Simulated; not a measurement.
According to r²SCAN in a plane-wave PAW code, CaIn2 in the hexagonal phase (P6_3/mmc; Ca on 2b, In on 4f) relaxes to a = 4.901 Å, c = 7.798 Å. Against the elements it lies at -0.59 eV/atom, with no fitted shifts.

Electronic character: metallic (no gap).

The workflow started from a Materials Project entry (that database holds measured and hypothetical structures alike); the Crystallography Open Database copy checked does not list it. Its standing as an ambient phase is unchecked. Symmetry was held in the r²SCAN relaxation; whether a distortion lowers the energy is not shown. Axis ratios of metals converge slowly with the k-mesh, so a and c are less sure than the volume. The references are the lowest solids computed at this level, not always the standard phases. Spin–orbit coupling is left out wherever it is not named.

Potentials: the later of the program's two PAW sets.
